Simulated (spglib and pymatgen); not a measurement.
# YIn in Pm-3m

Space group Pm-3m (No. 221); a = b = c = 3.759 Å, α = β = γ = 90.00°

```json
[
 {"atom": "Y", "site": "1b", "symmetry": "m-3m", "x": "0.5000", "y": "0.5000", "z": "0.5000"},
 {"atom": "In", "site": "1a", "symmetry": "m-3m", "x": "0.0000", "y": "0.0000", "z": "0.0000"}
]
```

All Y atoms are moved by 0.15 Å along [110], the rest is kept.

**Question.** Which space group has the crystal after this change?

**Answer.** Orthorhombic, point group mm2 (order 4, from 48), Pearson symbol oS4. (No energy is implied.) Sites in one of the equivalent settings:

Space group Amm2 (No. 38); a = 3.759 Å, b = c = 5.317 Å, α = β = γ = 90.00°

```json
[
 {"atom": "Y", "site": "2b", "symmetry": "mm2", "x": "0.5000", "y": "0.5000", "z": "0.0282"},
 {"atom": "In", "site": "2a", "symmetry": "mm2", "x": "0.0000", "y": "0.0000", "z": "0.0000"}
]
```

Coordinates from mp-22704 of the Materials Project (computed, not measured). (spglib and pymatgen; tolerance 0.01 Å.)
